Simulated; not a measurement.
HfS2:
```cif
data_HfS2
_chemical_formula_sum 'Hf1 S2'
_space_group_name_H-M_alt 'P-3m1'
_space_group_IT_number 164
_space_group_name_Hall '-P 3 2"'
_cell_length_a 3.55666
_cell_length_b 3.55666
_cell_length_c 5.68034
_cell_angle_alpha 90.000
_cell_angle_beta 90.000
_cell_angle_gamma 120.000
loop_
_atom_site_label
_atom_site_type_symbol
_atom_site_symmetry_multiplicity
_atom_site_Wyckoff_symbol
_atom_site_fract_x
_atom_site_fract_y
_atom_site_fract_z
_atom_site_occupancy
Hf1 Hf 1 a 0.00000 0.00000 0.00000 1
S1 S 2 d 0.33333 0.66667 0.25451 1
```

Relaxed at zero pressure with DFT-LDA with PAW potentials.

Q: The volume is raised by 9 % and shape and atoms relax at that volume. What pressure results, and how do the axes share the change?

A: -1.5 GPa; a 0.8 %, b 0.8 %, c 7.2 %; the energy rises by 11 meV/atom.

Q: Give the new structure.

A: 
Space group P-3m1 (No. 164); a = 3.5862 Å, b = 3.5862 Å, c = 6.0901 Å, α = 90.00°, β = 90.00°, γ = 120.00°

```tsv
atom	site	symmetry	x	y	z
Hf	1a	-3m.	0.0000	0.0000	0.0000
S	2d	3m.	0.3333	0.6667	0.2359
```

The phase is kept; no other phase was compared at this pressure.

The cell was relaxed with LDA under the symmetry of its start; phonons on a q-mesh show no instability. No spin polarisation was allowed. A crystal of weakly bound layers computed without a dispersion correction: the cell and the soft elastic constants depend strongly on that. Scalar-relativistic: spin–orbit coupling is off unless named, which matters more the heavier the elements.

Potentials: the later of the program's two PAW sets.
